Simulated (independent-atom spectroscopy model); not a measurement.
# AlInSb₂: ion backscattering

Material: AlInSb₂, density 4.963 g/cm³ (from a DFT-relaxed cell). Simulated ion backscattering from a thin film (Rutherford cross sections with L'Ecuyer screening, mean atomic weights, no energy loss or resonances); ideal resolution, and atoms about as light as the ion give no peak.

Conditions: 2 MeV ⁴He ions, scattering angle 160°.

```
energy (keV)  assignment  relative intensity  kinematic factor  cross section (b/sr)
        1120          Al                 3.1            0.5600                 0.223
        1747          In                46.2            0.8735                  3.27
        1760          Sb               100.0            0.8802                  3.54
```

Q: How do the shares of the listed intensity compare with the atomic fractions?

A: Sb: 67.0 % of the intensity, 50.0 % of the atoms; In: 30.9 % of the intensity, 25.0 % of the atoms; Al: 2.1 % of the intensity, 25.0 % of the atoms. The Rutherford cross section grows roughly as Z².
